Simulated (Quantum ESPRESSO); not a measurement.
```yaml
crystal:
  lattice:
    - [4.21581, 0.00000, 0.00000]
    - [0.00000, 4.21581, 0.00000]
    - [0.00000, 0.00000, 5.78288]
  atoms:
    - { symbol: Sr, position: [0.00000, 0.00000, 0.00000] }
    - { symbol: Ca, position: [0.50000, 0.50000, 0.50000] }
    - { symbol: S, position: [0.00000, 0.00000, 0.50000] }
    - { symbol: S, position: [0.50000, 0.50000, 0.00000] }
```
The cell was made here from a computed Materials Project entry: strained by -2 % along the unique axis and by +1 % across it, atoms relaxed (PBE without dispersion, pw.x of a modified build of Quantum ESPRESSO, symmetry kept). The parent is SrCaS2 in P4/mmm; whether this form has been observed was not checked. Stability against distortions was not tested.

A lattice sum over point charges, one formal value an element (Sr +2, Ca +2, S -2), with no Sternheimer factor, costs far less than a self-consistent run. Taken along the main axis of each site's self-consistent tensor, it gives:

```
site         V along that axis, point charges (a.u.)
-----------  ---------------------------------------
Sr (atom 1)                                   -0.004
Ca (atom 2)                                   -0.004
S1 (atom 3)                                    0.004
S2 (atom 4)                                    0.004
```

Question: How do the values of a PBE PAW density (pw.x of Quantum ESPRESSO, JTH datasets) with the all-electron reconstruction of Petrilli and co-workers compare?

Answer: 
| site | Vzz, PAW (a.u.) | PAW over point charges |
|---|---|---|
| Sr | -0.262 | 61 |
| Ca | -0.107 | 25 |
| S1 | -0.363 | -85 |
| S2 | 0.174 | 41 |
Along that axis the sign differs on S1.  Cores are frozen. Against all-electron runs on small test molecules, this scheme's |Vzz| missed by −3 % on S. Sr, Ca had no test against all-electron runs.
